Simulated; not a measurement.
**Property card for Fe$_{3}$Si**

Fe$_{3}$Si:
```yaml
crystal:
  lattice:
    - [0.00000, 2.80119, 2.80119]
    - [2.80119, 0.00000, 2.80119]
    - [2.80119, 2.80119, 0.00000]
  atoms:
    - { symbol: Fe, position: [0.75000, 0.75000, 0.75000] }
    - { symbol: Fe, position: [0.25000, 0.25000, 0.25000] }
    - { symbol: Fe, position: [0.50000, 0.50000, 0.50000] }
    - { symbol: Si, position: [0.00000, 0.00000, 0.00000] }
```
The run is spin-polarised; directions of the spins, atom by atom: ↑ ↑ ↑ 0.

Space group Fm-3m (No. 225); conventional cell a = 5.6024 Å, b = 5.6024 Å, c = 5.6024 Å, α = 90.00°, β = 90.00°, γ = 90.00°.

Method: the unnamed program at the PBE level (PAW). Geometry: relaxed at this level of theory. Other levels are named where they apply.

**Cell and energy**

```json
{
 "volume_per_atom": "10.99 Å³",
 "density": "7.39 g/cm³",
 "Formation energy from the elements (no fitted shifts)": "-0.32 eV/atom"
}
```

**Electronic structure**

```json
{
  "electronic_character": "metallic (no gap)",
  "Density of states at the Fermi level": "0.66 states/eV per atom (mean over ±0.08 eV)"
}
```

**Magnetism**

```json
{
 "magnetic_order": "ferromagnetic",
 "net_moment": "1.25 μB per atom"
}
```

**Mechanics**

```json
{
  "Bulk modulus (Birch–Murnaghan fit)": "209 GPa",
  "Pressure derivative B′": "4.3",
  "mechanical_stability": "stable (all eigenvalues of C positive)",
  "hill_bulk_and_shear_moduli": "206 and 94.6 GPa",
  "Young's modulus": "246 GPa",
  "Poisson's ratio": "0.30",
  "debye_temperature_from_the_elastic_constants": "535 K"
}
```

**Charges**

```json
{
  "bader_charges": "Fe -0.13 to +0.25, Si +0.01 e"
}
```

The workflow started from a Materials Project entry (that database holds measured and hypothetical structures alike); the Crystallography Open Database files this formula in space group No. 225, but the cells were not matched. Whether it is the stable phase at ambient conditions was not checked. The cell was relaxed with PBE under the symmetry of its start; its stability against distortions is not shown here. Magnetic state: ferromagnetic, chosen from 3 collinear starts compared on coarse meshes (ties went to the first, and starts can fall back to one state), not a proven ground state. As this level gives no gap, shear constants depend on the k-mesh and smearing (Fermi–Dirac, 0.1 eV here). Point labels and valley counts follow the cell and symmetry of the run, lower than the named group. On the denser mesh and wider smearing of the elastic run this cell carries a stress of 0.4 GPa. The references are the lowest solids computed at this level, not always the standard phases.

Potentials: the later of the program's two PAW sets.
